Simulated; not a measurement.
AlAs:
```yaml
crystal:
  lattice:
    - [0.00000, 2.84095, 2.84095]
    - [2.84095, 0.00000, 2.84095]
    - [2.84095, 2.84095, 0.00000]
  atoms:
    - { symbol: Al, position: [0.00000, 0.00000, 0.00000] }
    - { symbol: As, position: [0.25000, 0.25000, 0.25000] }
```

Relaxed with HSE06. Special points in fractions of this cell's reciprocal vectors: Γ (0.000, 0.000, 0.000); X (0.500, 0.000, 0.500); U (0.625, 0.250, 0.625); K (0.375, 0.375, 0.750); L (0.500, 0.500, 0.500); W (0.500, 0.250, 0.750).

Question: List the band energies nearest the valence-band maximum at these points for HSE06 (plane waves, PAW).

Answer: In eV from the valence-band maximum; about four levels below and three above (degenerate sets whole), none deeper than 8.9 eV; points with the same levels are listed once.

| k | below | above |
|---|---|---|
| Γ | 0.00 0.00 0.00 | 2.86 5.14 5.14 5.14 |
| X | -5.91 -2.35 -2.35 | 2.10 2.99 11.54 11.54 |
| U | -5.63 -3.66 -1.94 | 2.94 5.81 9.25 |
| L | -6.06 -0.89 -0.89 | 2.89 5.53 5.53 |
| W | -5.54 -3.41 -3.00 | 5.08 6.59 6.67 |

Space group F-43m (zinc blende). Symmetry was held in the HSE06 relaxation. The hybrid was solved on a coarse mesh, the path and, where they were found, the r²SCAN edge points; its band edges are the extreme levels among these. Spin–orbit coupling is left out wherever it is not named.

Potentials: the earlier of the program's two PAW sets. The files were generated under PBE; for other functionals the program regenerates the frozen cores, and for LDA and PBEsol the local potential too.
